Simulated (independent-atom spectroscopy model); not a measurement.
## X-ray reflectivity of HfO₂ / InSb / BaTiO₃ / InP

Model calculation of the specular X-ray reflectivity by Parratt recursion with Névot-Croce roughness and Henke factors; no beam divergence or background; θ is the grazing angle of incidence, not 2θ. Photon energy 17479.3 eV; layers from the top.

```csv
layer,density (g/cm³),thickness (nm),roughness of its top (nm)
HfO₂,8.52,22.3,0.1
InSb,5.64,5.73,0.18
BaTiO₃,5.99,16.7,0.9
InP,4.81,substrate,0.98
```

| θ (°) | log₁₀ R |
| --- | --- |
| 0.06 | -0.02 |
| 0.07 | -0.03 |
| 0.08 | -0.03 |
| 0.09 | -0.04 |
| 0.1 | -0.04 |
| 0.11 | -0.05 |
| 0.12 | -0.06 |
| 0.13 | -0.07 |
| 0.14 | -0.08 |
| 0.15 | -0.10 |
| 0.16 | -0.13 |
| 0.17 | -0.19 |
| 0.18 | -0.31 |
| 0.19 | -0.65 |
| 0.2 | -1.04 |
| 0.21 | -1.10 |
| 0.22 | -0.99 |
| 0.23 | -1.06 |
| 0.24 | -1.41 |
| 0.25 | -1.85 |
| 0.26 | -1.77 |
| 0.27 | -1.68 |
| 0.28 | -1.66 |
| 0.29 | -1.65 |
| 0.3 | -1.74 |
| 0.31 | -2.03 |
| 0.32 | -2.38 |
| 0.33 | -2.34 |
| 0.34 | -2.21 |
| 0.35 | -2.19 |
| 0.36 | -2.18 |
| 0.37 | -2.17 |
| 0.38 | -2.26 |
| 0.39 | -2.49 |
| 0.4 | -2.79 |
| 0.41 | -2.81 |
| 0.42 | -2.69 |
| 0.43 | -2.62 |
| 0.44 | -2.57 |
| 0.45 | -2.54 |
| 0.46 | -2.58 |
| 0.47 | -2.76 |
| 0.48 | -3.07 |
| 0.49 | -3.26 |
| 0.5 | -3.13 |
| 0.51 | -2.97 |
| 0.52 | -2.88 |
| 0.53 | -2.84 |
| 0.54 | -2.87 |
| 0.55 | -2.99 |
| 0.56 | -3.23 |
| 0.57 | -3.51 |
| 0.58 | -3.52 |
| 0.59 | -3.33 |
| 0.6 | -3.20 |
| 0.61 | -3.14 |
| 0.62 | -3.13 |
| 0.63 | -3.19 |
| 0.64 | -3.34 |
| 0.65 | -3.58 |

The reflectivity stays below one half from 0.18° on. Away from its ends the grid shows 6 minima deeper than 0.02 in log₁₀ R, and log₁₀ R is -3.6 at 0.65°.
